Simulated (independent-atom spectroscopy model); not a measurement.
# Ba₂CdReO₆: ion backscattering

Material: Ba₂CdReO₆, density 7.35 g/cm³ (from a DFT-relaxed cell). Simulated ion backscattering from a thin film (Rutherford cross sections with L'Ecuyer screening, mean atomic weights, no energy loss or resonances); ideal resolution, and atoms about as light as the ion give no peak.

Input settings:

```yaml
task: "rbs"
elements: ["Ba", "Cd", "Re", "O"]
counts: [2, 1, 1, 6]
density: 7.35   # g/cm^3
ion: "He"
ion_energy: 2.3   # MeV
scattering_angle: 150   # deg
```

Conditions: 2.3 MeV ⁴He ions, scattering angle 150°.

| energy (keV) | assignment | relative intensity | kinematic factor | cross section (b/sr) |
| --- | --- | --- | --- | --- |
| 885 | O | 5.5 | 0.3848 | 0.0643 |
| 2014 | Cd | 36.8 | 0.8755 | 2.57 |
| 2063 | Ba | 100.0 | 0.8969 | 3.49 |
| 2123 | Re | 89.3 | 0.9229 | 6.24 |
